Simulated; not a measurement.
MoS2: Field gradients at the nuclei

The cell is a structure deposited in the COD, ions relaxed with PBE at fixed cell.

Space group P6_3/mmc (No. 194); a = 3.1690, c = 12.3240 Å, γ = 120.00°.

```csv
site,Wyckoff,site symmetry,x,y,z
Mo,2c,-6m2,0.3333,0.6667,0.2500
S,4f,3m.,0.3333,0.6667,0.6233
```

One atom of each set is listed.

Method: Kohn–Sham DFT, LDA, plane waves and PAW, scalar-relativistic, collinear spin, 420 eV cutoff, Γ-centred 11×11×3 k-points, Fermi–Dirac smearing 0.02 eV. Start moments as typed (μB): 2 on each Mo, none on the rest.

Conventions: |V_zz| ≥ |V_yy| ≥ |V_xx|, η = (V_xx − V_yy)/V_zz, C_Q = eQV_zz/h.

⁹⁵Mo: I = 5/2, Q = -22.00 mb; S-33: I = 3/2, Q = -69.40 mb. Nuclear quadrupole moments: year-2017 set (Pyykkö).

Problem. Which values are expected at the nuclei?

Solution. 

```csv
site,atoms,first shell,"V_xx, V_yy, V_zz (10²¹ V/m²)",η,C_Q (MHz)
Mo,2,6 S at 2.41 Å,"3.87, 3.87, -7.73",0.00,4.11
S,4,3 Mo at 2.41 Å,"2.66, 2.66, -5.32",0.00,8.93
```

An axis of threefold or higher order runs through Mo and S, so V_zz lies along it and η is zero.

At this cell the LDA pressure is -5 GPa, so with LDA the cell would shrink if it were relaxed. The largest force is 0.4 eV/Å, so the atoms aren't at the calculated equilibrium and relaxing them would move these values. Without spin–orbit coupling (the program notes it for Mo) the gradients can shift by some per cent, and by up to a factor of two, as the program warns. The start moments die out, and the run ends without spin.

Run time: the run behind this (6 atoms in its input) took 3.5 s of wall time on 4 threads of AMD EPYC 9R45 (Zen 5), with a peak memory of 0.64 GiB. The command was `dft run input.yaml --threads 4 --pin off --max-ram 10240MiB --backend cpu --events-out ev --progress --plain --runs-dir out`. The host was shared, and the program was a development build.
